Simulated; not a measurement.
SnC$_{2}$:
```xyz
6
Lattice="4.9906 0.0000 0.0000 0.0000 4.9906 0.0000 0.0000 0.0000 29.0000" Properties=species:S:1:pos:R:3 pbc="T T F"
Sn     0.0000     0.0000    14.5000
Sn     2.4953     2.4953    14.5000
C      0.4711     2.9664    15.1869
C      4.5195     2.0242    15.1869
C      2.9664     4.5195    13.8131
C      2.0242     0.4711    13.8131
```
The layer is periodic in x and y and isolated along z.

In-plane strain on the r²SCAN+D4-relaxed layer, atoms relaxed; r²SCAN+D4 in a plane-wave PAW code. Band edges on the k-mesh, from the upper vacuum level. Each strained cell holds six atoms and keeps the symmetry that the strain leaves (P2_12_12 under uniaxial strain). The buckling within the cell can change, but ripples longer than the cell are not allowed; words on stability below refer to the unstrained layer.

```
strain x / y (%)  ΔE (meV/atom)  tension xx (N/m)  tension yy (N/m)  thickness (Å)  VBM (eV)  CBM (eV)
----------------  -------------  ----------------  ----------------  -------------  --------  --------
-2 / -2                    11.8             -2.37             -2.37           1.47     -4.22     -3.34
-1 / 0                      1.3             -0.97             -0.15           1.40     -4.25     -3.29
0 / 0                       0.0              0.00              0.00           1.37     -4.20     -3.28
1 / 0                       1.2              0.94              0.13           1.35     -4.15     -3.27
2 / 2                      10.9              2.02              2.02           1.28     -4.02     -3.25
```

Space group P-42_1m (buckled pentagonal (penta-graphene)-type). The layer was typed in or built on a layer type; whether it exists free-standing was not checked. The r²SCAN+D4 relaxation kept the symmetry of its start; its stability against distortions is not shown here. Spin–orbit coupling is left out wherever it is not named.

Potentials: the later of the program's two PAW sets.

Edges and masses are those of Kohn–Sham bands, whose gap is no quasiparticle gap.
